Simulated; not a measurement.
Relaxed CaTiO3 (cubic perovskite):

```yaml
crystal:
  lattice:
    - [7.76479, 0.00000, 0.00000]
    - [3.88239, 3.88239, 0.00000]
    - [0.00000, 0.00000, 3.88239]
  atoms:
    - { symbol: Ca, position: [0.00000, 0.00000, 0.00000] }
    - { symbol: Ca, position: [0.50000, 0.00000, 0.00000] }
    - { symbol: Ti, position: [0.00000, 0.50000, 0.50000] }
    - { symbol: Ti, position: [0.50000, 0.50000, 0.50000] }
    - { symbol: O, position: [0.75000, 0.50000, 0.50000] }
    - { symbol: O, position: [0.25000, 0.50000, 0.50000] }
    - { symbol: O, position: [0.00000, 0.50000, 0.00000] }
    - { symbol: O, position: [0.50000, 0.50000, 0.00000] }
    - { symbol: O, position: [0.25000, 0.00000, 0.50000] }
    - { symbol: O, position: [0.75000, 0.00000, 0.50000] }
```

A phonon eigenvector at M = (0.5, 0.5, 0.0) is frozen into this cell: atom i moves by Q times the vector below, so Q is the largest atomic displacement, in Å. The cell is held. (q is in reciprocal vectors of the primitive cell; the cell shown is doubled to hold the pattern.)

| atom | x | y | z |
|---|---|---|---|
| O5 | 0.000 | 1.000 | 0.000 |
| O6 | 0.000 | -1.000 | 0.000 |
| O9 | -1.000 | 0.000 | 0.000 |
| O10 | 1.000 | 0.000 | 0.000 |

Atoms not listed stay in place.

Method: PBE (plane waves to 420 eV, PAW, scalar-relativistic). k mesh 9×9×9 (Γ-centred), Fermi-Dirac smearing 0.05 eV. E stands for the smeared free energy. CaTiO3 is run without spin polarisation. CaTiO3 was relaxed with its symmetry unable to fall. The PAW data are the program's earlier set. This is a high-temperature form of CaTiO3. ΔE is measured from the undisplaced structure.

| Q (Å) | ΔE (meV/cell) |
|---|---|
| -0.660 | 311 |
| -0.550 | -182 |
| -0.440 | -343 |
| -0.330 | -302 |
| -0.220 | withheld |
| -0.110 | -49 |
| 0.000 | 0 |
| 0.110 | -49 |
| 0.220 | withheld |
| 0.330 | -302 |
| 0.440 | -343 |
| 0.550 | -182 |
| 0.660 | 311 |

Task: Fit an even polynomial form (powers 2, 4, 6) to the given rows and predict ΔE at Q = 0.220.

Result: Least squares on the 11 given rows: ΔE = (-4117)·Q² + (12860)·Q⁴ + (-4063)·Q⁶, in meV/cell with Q in Å; root-mean-square residual 1.0 meV/cell. At 0.220 the fit gives -170 meV/cell; the calculation gives -172 meV/cell, so the interpolation is off by 2 (+1.2 %). The quadratic term alone would give -199 meV/cell: it is negative, as the undisplaced cell is unstable along this move.

(For displaced atoms, the force is minus the slope of the energy, and its curvature is a force constant, which sets phonon frequencies.)
